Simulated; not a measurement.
Hf₂Si:
```cif
data_Hf6Si3
_chemical_formula_sum 'Hf6 Si3'
_space_group_name_H-M_alt 'R-3m :H'
_space_group_IT_number 166
_space_group_name_Hall '-R 3 2"'
_cell_length_a 3.67045
_cell_length_b 3.67045
_cell_length_c 15.19928
_cell_angle_alpha 90.000
_cell_angle_beta 90.000
_cell_angle_gamma 120.000
loop_
_atom_site_label
_atom_site_type_symbol
_atom_site_symmetry_multiplicity
_atom_site_Wyckoff_symbol
_atom_site_fract_x
_atom_site_fract_y
_atom_site_fract_z
_atom_site_occupancy
Hf1 Hf 6 c 0.00000 0.00000 0.23885 1
Si1 Si 3 a 0.00000 0.00000 0.00000 1
```
(The calculation used a cell of 3 atoms; values per cell refer to that cell.)

Relaxed at zero pressure with DFT-LDA with PAW potentials.

Problem. The volume is lowered by 3 % and shape and atoms relax at that volume. What pressure results, and how do the axes share the change?

Solution. 3.8 GPa; a -1.2 %, b -1.2 %, c -0.6 %; the energy rises by 7 meV/atom.

Problem. Give the new structure.

Solution. 
Space group R-3m, hexagonal axes (No. 166); a = 3.626 Å, b = 3.626 Å, c = 15.107 Å, α = 90.00°, β = 90.00°, γ = 120.00°

```tsv
atom	site	symmetry	x	y	z
Hf	6c	3m	0.0000	0.0000	0.2383
Si	3a	-3m	0.0000	0.0000	0.0000
```

The phase is kept; no other phase was compared at this pressure.

The start of the workflow was typed in or built on a structure type; neither database checked (COD, Materials Project) lists it. Its standing as an ambient phase is unchecked. The LDA relaxation kept the symmetry of its start; its stability against distortions is not shown here. The run is not spin-polarised. The volume moved by -41 % from the start of the relaxation. Spin–orbit coupling is left out wherever it is not named.

Potentials: the earlier of the program's two PAW sets. The files were generated under PBE; for other functionals the program regenerates the frozen cores, and for LDA and PBEsol the local potential too.
